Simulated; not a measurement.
Al2Ru (MoSi2 or CaC2 type, I4/mmm) at seven volumes, PBEsol (plane waves, PAW), shape and atoms relaxed at each. One row is withheld.

```json
[
 {"V (Å³/atom)": "12.446", "P (GPa)": "20.69"},
 {"V (Å³/atom)": "12.856", "P (GPa)": "12.65"},
 {"V (Å³/atom)": "13.267", "P (GPa)": "5.81"},
 {"V (Å³/atom)": "13.677", "P (GPa)": "0.00"},
 {"V (Å³/atom)": "14.087", "P (GPa)": "-4.93"},
 {"V (Å³/atom)": "14.497", "P (GPa)": "-9.12"},
 {"V (Å³/atom)": "14.908", "P (GPa)": "?"}
]
```

Problem. Fit the shown pressures and predict the withheld one.

Solution. P = (3/2)B₀(x^(7/2) − x^(5/2))[1 + (3/4)(B′ − 4)(x − 1)] with x = (V₀/V)^(2/3). Least squares on the six rows gives V₀ = 13.677 Å³/atom, B₀ = 178 GPa, B′ = 4.39. At V = 14.908, x = 0.9442 and P = -12.70 GPa. The run itself gave -12.65 GPa.

The first step of the workflow began from a Materials Project structure, measured or hypothetical; the Crystallography Open Database copy checked does not list it. Its standing as an ambient phase is unchecked. The PBEsol relaxation kept the symmetry of its start; of distortions, only those at the zone centre were tested. No spin polarisation was allowed.

Potentials: the later of the program's two PAW sets.
